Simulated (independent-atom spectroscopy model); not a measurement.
**X-ray reflectivity of Sn / Sc / Si**

Model calculation of the specular X-ray reflectivity by Parratt recursion with Névot-Croce roughness and Henke factors; no beam divergence or background; θ is the grazing angle of incidence, not 2θ. Photon energy 8047.8 eV; layers from the top.

```
layer  density (g/cm³)  thickness (nm)  roughness of its top (nm)
   Sn             6.86            5.68                       0.99
   Sc             2.56            2.21                       0.71
   Si             2.33       substrate                       0.74
```

```tsv
θ (°)	log₁₀ R
0.1	-0.03
0.15	-0.05
0.2	-0.09
0.25	-0.29
0.3	-0.47
0.35	-0.65
0.4	-0.85
0.45	-1.06
0.5	-1.30
0.55	-1.56
0.6	-1.85
0.65	-2.18
0.7	-2.57
0.75	-3.05
0.8	-3.72
0.85	-4.56
0.9	-4.14
0.95	-3.80
1	-3.66
1.05	-3.63
1.1	-3.66
1.15	-3.74
1.2	-3.86
1.25	-4.02
1.3	-4.22
1.35	-4.45
1.4	-4.73
1.45	-5.06
1.5	-5.46
1.55	-5.88
1.6	-6.09
1.65	-6.02
1.7	-5.90
1.75	-5.84
1.8	-5.84
1.85	-5.89
1.9	-5.97
1.95	-6.09
2	-6.23
2.05	-6.40
```

The reflectivity stays below one half from 0.3° on. Away from its ends the grid shows 2 minima deeper than 0.02 in log₁₀ R, and log₁₀ R is -6.4 at 2.05°.
